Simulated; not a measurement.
V (bcc (W type), space group No. 229) at seven volumes, PBE (plane waves, PAW), scaled uniformly. One row is withheld.

```json
[
 {"V (Å³/atom)": "12.243", "P (GPa)": "20.55"},
 {"V (Å³/atom)": "12.647", "P (GPa)": "12.68"},
 {"V (Å³/atom)": "13.051", "P (GPa)": "?"},
 {"V (Å³/atom)": "13.454", "P (GPa)": "0.00"},
 {"V (Å³/atom)": "13.858", "P (GPa)": "-5.08"},
 {"V (Å³/atom)": "14.261", "P (GPa)": "-9.48"},
 {"V (Å³/atom)": "14.665", "P (GPa)": "-13.28"}
]
```

Fit the shown pressures and predict the withheld one.

P = (3/2)B₀(x^(7/2) − x^(5/2))[1 + (3/4)(B′ − 4)(x − 1)] with x = (V₀/V)^(2/3). Least squares on the six rows gives V₀ = 13.454 Å³/atom, B₀ = 182 GPa, B′ = 3.83. At V = 13.051, x = 1.0205 and P = 5.87 GPa. The run itself gave 5.87 GPa.

Space group Im-3m (bcc (W type)). The PBE relaxation kept the symmetry of its start. The workflow began spin-polarised and lost its moments. The volume moved by 27 % from the start of the relaxation.

Potentials: the earlier of the program's two PAW sets.
